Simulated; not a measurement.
Starting cell, hypothetical HfO$_{2}$ (CdI2 type):

```xyz
3
Lattice="3.2266 0.0000 0.0000 -1.6133 2.7943 0.0000 0.0000 0.0000 4.5562" Properties=species:S:1:pos:R:3 pbc="T T T"
Hf     0.0000     0.0000     0.0000
O      0.0000     1.8629     0.9606
O      1.6133     0.9314     3.5956
```

In this cell atom 1 (Hf, nearest neighbour O at 2.096 Å; its periodic images, 3.2 Å or more away, move with it) is moved by s along Cartesian x, unit vector (1.000, 0.000, 0.000); all other atoms and the cell stay fixed.

These are r2SCAN+rVV10 (plane waves to 500 eV, PAW, scalar-relativistic) values and carry that method's errors. k mesh 9×9×6 (Γ-centred), Fermi-Dirac smearing 0.05 eV. The energy includes the smearing's −TS. Left out: 2 of 11 points, with atoms too close for the PAW data. HfO2 is run without spin polarisation. HfO2 was placed on the CdI2 prototype; in this space group it isn't among the measured cells at hand, so it is a hypothetical phase, unless it forms under other conditions; the measured ambient cells at hand have space group No. 14 or 225. HfO2 was relaxed with its symmetry unable to fall. Spin-orbit coupling is left out, though Hf is heavy. ΔE is measured from the undisplaced structure.

```csv
s (Å),ΔE (meV/cell)
-0.336,635
-0.252,314
-0.168,125
-0.084,withheld
0.000,0
0.084,withheld
0.168,125
0.252,314
0.336,635
```

Question: Fit an even polynomial form (powers 2, 4) to the given rows and predict ΔE at s = -0.084.

Answer: Least squares on the 7 given rows: ΔE = (4055)·s² + (13910)·s⁴, in meV/cell with s in Å; root-mean-square residual 0.4 meV/cell. At -0.084 the fit gives 29 meV/cell; the calculation gives 29 meV/cell, the same to the digits shown. The quadratic term alone would give 29 meV/cell.

(For displaced atoms, the force is minus the slope of the energy, and its curvature is a force constant, which sets phonon frequencies.)
